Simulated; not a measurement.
MgTe:
```
CELL_PARAMETERS angstrom
      4.57356     0.00000     0.00000
     -2.28678     3.96082     0.00000
      0.00000     0.00000    22.38806
ATOMIC_POSITIONS crystal
  Mg 0.00000 0.00000 0.99967
  Mg 0.00000 0.00000 0.49967
  Mg 0.66667 0.33333 0.83327
  Mg 0.33333 0.66667 0.33327
  Mg 0.66667 0.33333 0.16659
  Mg 0.33333 0.66667 0.66659
  Te 0.00000 0.00000 0.87455
  Te 0.00000 0.00000 0.37455
  Te 0.66667 0.33333 0.70814
  Te 0.33333 0.66667 0.20814
  Te 0.66667 0.33333 0.04148
  Te 0.33333 0.66667 0.54148
```

The unnamed program at the r²SCAN level (PAW) gives a gap of 3.12 eV without spin–orbit coupling, maximum at Γ, minimum at Γ.

### Question
What happens when spin–orbit coupling is switched on?

### Answer
The gap decreases by 0.25 eV, to 2.87 eV; maximum at Γ, minimum at Γ.

### Question
Give the electron effective mass with spin–orbit coupling.

### Answer
0.19 mₑ (isotropic).

### Question
Give the hole effective mass with spin–orbit coupling, band 1 of 2 at the edge.

### Answer
2.0 along z (mₑ).

### Question
Give the hole effective mass with spin–orbit coupling, band 2 of 2 at the edge.

### Answer
0.25 along x, 0.23 along z (mₑ).

Space group P6_3mc. The cell is a constructed one: a structure type filled with these elements; the Crystallography Open Database files this formula in space group No. 186, but the cells were not matched. Its standing as an ambient phase is unchecked. Symmetry was held in the r²SCAN relaxation; its stability against distortions is not shown here.

Potentials: the later of the program's two PAW sets.
